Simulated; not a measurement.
## WC-type RaSe

Method: PBE, scalar-relativistic; no spin polarisation; PAW, 600 eV, Γ-centred 6×6×6 mesh, 0.05 eV Gaussian smearing; PAW files: the program's generated set soft_2.

```
CELL_PARAMETERS angstrom
4.65632 0.00000 0.00000
-2.32816 4.03249 0.00000
0.00000 0.00000 4.24885
ATOMIC_POSITIONS crystal
Ra 0.00000 0.00000 0.00000
Se 0.66667 0.33333 0.50000
```

This is a trial structure: the heavier alkaline earths' oxides and chalcogenides take the rock-salt structure.

The cell is relaxed to zero pressure at this level.

Elastic constants come from the stress of slightly strained cells with relaxed atoms, in GPa, Voigt order xx, yy, zz, yz, xz, xy in the Cartesian frame of the vectors above.

(1) Give the elastic tensor.

Answer:

(1) 
```
47.7 25.3 13.6  0.0  0.0  0.0
25.3 47.7 13.6  0.0  0.0  0.0
13.6 13.6 82.0  0.0  0.0  0.0
 0.0  0.0  0.0 12.3  0.0  0.0
 0.0  0.0  0.0  0.0 12.3  0.0
 0.0  0.0  0.0  0.0  0.0 11.2
```

Q: Is the crystal mechanically stable, and what are its polycrystalline moduli?

A: Stable against homogeneous strain: the smallest eigenvalue of the tensor is 11.2 GPa. Hill averages: K = 31 GPa, G = 14.4 GPa, E = 37 GPa, ν = 0.30.

The equation of state, an independent route, gives B0 = 31 GPa; its match is the Reuss value, 31 GPa, which holds for uniform pressure.

It ran for 70 s on 2 threads of AMD EPYC 7B13 (Zen 3), with other jobs on the host, peak memory 0.68 GiB.

No spin–orbit coupling, a notable omission for heavy elements.
